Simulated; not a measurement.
Data:

ZnSnN2:
```
ZnSnN2
1.0
    1.58223     0.91350     5.13544
   -1.58223     0.91350     5.13544
    0.00000    -1.82700     5.13544
Zn Sn N
1 1 2
Direct
  0.00000   0.00000   0.00000
  0.50000   0.50000   0.50000
  0.75275   0.75275   0.75275
  0.24725   0.24725   0.24725
```

This is the PBEsol-relaxed structure.

**Question.** All from PBEsol in a plane-wave PAW code, unless another level is named. Predict the electronic dielectric constant ε∞ (DFPT).

**Answer.** 9.43 (xx = yy), 9.00 (zz).

**Question.** Give the Born charges (a third of the trace).

**Answer.** Zn +2.80, Sn +4.08, N -3.44 e.

Space group R-3m. The start of the workflow was typed in or built on a structure type; neither database checked (COD, Materials Project) lists it. Its standing as an ambient phase is unchecked. The cell was relaxed with PBEsol under the symmetry of its start. At this level the phase is mechanically unstable. Its formation energy is positive at this level. Scalar-relativistic: spin–orbit coupling is off unless named, which matters more the heavier the elements.

Potentials: the earlier of the program's two PAW sets. The files were generated under PBE; for other functionals the program regenerates the frozen cores, and for LDA and PBEsol the local potential too.
